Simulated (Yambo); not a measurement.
Bethe-Salpeter results for SnF4 monolayer

```
CELL_PARAMETERS angstrom
      4.11907     0.00000     0.00000
      0.00000     4.11907     0.00000
      0.00000     0.00000    16.80000
ATOMIC_POSITIONS crystal
  F  0.00000 0.00000 0.11175
  F  0.50000 0.00000 0.00000
  F  0.00000 0.50000 0.00000
  F  0.00000 0.00000 0.88825
  Sn 0.00000 0.00000 0.00000
```

The layer was cut from Materials Project entry mp-2706 and relaxed with PBEsol in a cell 16.8 Å high, with the Coulomb interaction truncated along z.

BSE in Yambo on PBE (Quantum ESPRESSO, PseudoDojo norm-conserving, 84 Ry, scalar-relativistic) bands: 12×12×1 mesh, 12 valence and 4 conduction bands, static screening with 73 bands and a 3 Ry block, scissor 5.21 eV, Tamm-Dancoff, stochastic integration of W near q = 0; field along x.

| state | energy (eV) | states within 2 meV | relative strength | class | main transitions |
|---|---|---|---|---|---|
| 1 | 5.62 | 2 | < 0.01 | dark | several band pairs |
| 2 | 5.82 | 2 | 0.70 | strong | several band pairs |
| 3 | 7.47 | 1 | < 0.01 | dark | several band pairs |
| 4 | 7.82 | 1 | < 0.01 | dark | several band pairs |
| 5 | 7.83 | 2 | 1.00 | strong | several band pairs |
| 6 | 7.89 | 1 | < 0.01 | dark | VB−1 → CB (62 %) |
| 7 | 7.90 | 1 | < 0.01 | dark | VB−1 → CB (87 %) |
| 8 | 7.92 | 1 | < 0.01 | dark | VB−3 → CB (82 %) |
| 9 | 7.94 | 2 | < 0.01 | dark | several band pairs |
| 10 | 7.99 | 1 | < 0.01 | dark | VB−2 → CB (88 %) |

These are vertical excitations (zero momentum); the indirect quasiparticle gap, about 9.34 eV, is smaller than the direct one (9.58 eV on the GW mesh). The direct quasiparticle gap on this mesh is 9.59 eV; counted from there, state 1 is bound by 3.97 eV. Convergence with the mesh was not shown.

Spin singlets only. Strengths are relative to the strongest of the lowest states of this run; strong means a line over 3 % of the spectrum's maximum, dark under 0.03 %. Absolute energies carry the error of the G0W0 scissor, whose convergence isn't established.

Spin-orbit splittings are left out.

Bands and orbitals come from the standard potentials; the scissor and the G0W0 gaps come from a run at the same geometry on the stringent ones, which hold whole semicore shells in the valence.

This is a model layer cut from the bulk structure; whether it is stable on its own was not checked.
